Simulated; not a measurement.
HfMg3: what symmetry allows forces and stress to be

```yaml
crystal:
  lattice:
    - [0.00000, 3.42869, 3.42869]
    - [3.47763, -0.21126, 3.63995]
    - [3.47763, 3.63995, -0.21126]
  atoms:
    - { symbol: Mg, position: [0.99582, 0.00418, 0.00418] }
    - { symbol: Mg, position: [0.25123, 0.24877, 0.24877] }
    - { symbol: Mg, position: [0.76303, 0.73697, 0.73697] }
    - { symbol: Hf, position: [0.48992, 0.51008, 0.51008] }
```

Level of theory: DFT PBEsol, scalar-relativistic, plane waves, PAW.

Cutoff 420 eV; k points 10×10×10 on the computed 4-atom cell (Γ-centred); Gaussian smearing, width 0.10 eV; no spin polarisation.

This distorted cell has space group Imm2, with 4 operations.

**Question.** Without a calculation: in which directions can each atom feel a force?

**Answer.** A force must be left unchanged by every operation that keeps its atom in place, so it lies in the space that those operations leave fixed. Atoms that the group maps onto each other feel forces of one size.
```tsv
atom	site symmetry	operations at the site	equivalent to atom	allowed force (Cartesian)
Mg1	mm2	4	1	along (1.00, 0.00, 0.00)
Mg2	mm2	4	2	along (1.00, 0.00, 0.00)
Mg3	mm2	4	3	along (1.00, 0.00, 0.00)
Hf4	mm2	4	4	along (1.00, 0.00, 0.00)
```

That leaves 4 independent force components of 12, tied by 1 condition that the forces sum to zero, so 3 remain. A relaxation in this cell that keeps the symmetry moves the atoms in these directions alone.

**Question.** And the stress tensor?

**Answer.** It must be invariant under the point group, which leaves 3 independent components: xz, xy vanish; yy = zz.

**Question.** Do the computed values obey this?

**Answer.** Yes. Forces (eV/Å):
```
Mg1 -0.185  0.000  0.000
Mg2  0.068  0.000  0.000
Mg3  0.718  0.000  0.000
Hf4 -0.601  0.000  0.000
```

Stress (GPa, compression positive, xx yy zz yz xz xy): -1.96 -3.34 -3.34 6.21 0.00 0.00. The program imposes the same operations on density, forces and stress, so this confirms the analysis and is no independent test of the calculation.

Spin–orbit coupling is left out, which can shift energies with elements as heavy as these.

The PBEsol single point behind this (4 atoms in its input) took 30 s on one thread (processor not recorded). The command was `dft run input.yaml --threads 1 --pin off --max-ram 1331MiB --backend cpu --events-out ev --progress --plain --runs-dir out`. The program was a development build.
